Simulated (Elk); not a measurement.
An Elk run on YbSn with settings drawn from a wide range, so not all are converged; totals and levels move with the basis, and no second program has checked them. Method: DFT, AM05, all-electron APW+lo, Dirac cores, scalar-relativistic bands (Elk 11.2.3 with local patches). Elk's input is in atomic units.

Command: `OMP_NUM_THREADS=1 elk` The run took 120 s on 1 thread of Intel(R) Xeon(R) Platinum 8375C CPU @ 2.90GHz (Ice Lake), with other jobs on the host, peak memory 0.09 GiB.

```
tasks
  0
  110
  115
  33
  43
  53

xctype
  30

rgkmax
  7

gmaxvr
  10

lmaxapw
  10

lmaxo
  8

lmaxi
  3

nrmtscf
  1.5

nempty
  4

epspot
  1e-05

epsengy
  1e-05

maxscl
  100

swidth
  0.008

stype
  0

lradstp
  4

mixtype
  3

hmaxvr
  6

nxlo
  1

tforce
  .true.

lorbcnd
  .true.

autolinengy
  .true.

sppath
  './'

avec
  6.56813431944 0.00000000000 0.00000000000
  0.00000000000 6.56813431944 0.00000000000
  0.00000000000 0.00000000000 8.52478131532

atoms
  2
  'Yb.in'
  1
  0.500000000000 0.500000000000 0.500000000000   0.000 0.000 0.000
  'Sn.in'
  1
  0.000000000000 0.000000000000 0.000000000000   0.000 0.000 0.000

ngridk
  10 10 7

plot3d
  0 0 0
  1 0 0
  0 1 0
  0 0 1
  18 18 23
```

Muffin-tin radii in the species files: Sn 2.21, Yb 2.38 bohr.

Structure from Materials Project entry mp-2806 (possibly hypothetical), not relaxed further.

Semilocal functionals without a Hubbard term describe localised f shells poorly; where the shell is localised, the real material differs.

Spin–orbit coupling is left out, though it moves levels of the heavy atoms by tenths of an eV or more.

Q: What does the run give?

A: It converged; total energy -20241.5821 Ha, charge error 0.0007 e; sphere charges Yb1 67.60, Sn2 47.13 e; gap none; Yb1 core levels 1s 61116.6, 2s 10347.9, 2p1/2 9871.1, 2p3/2 8825.3, 3s 2330.3, 3p1/2 2119.8, 3p3/2 1897.9, 3d3/2 1539.5, 3d5/2 1491.0, 4s 456.1, 4p1/2 371.0, 4p3/2 320.6, 4d3/2 180.6, 4d5/2 171.4 eV below the Fermi level; 23 SCF iterations.
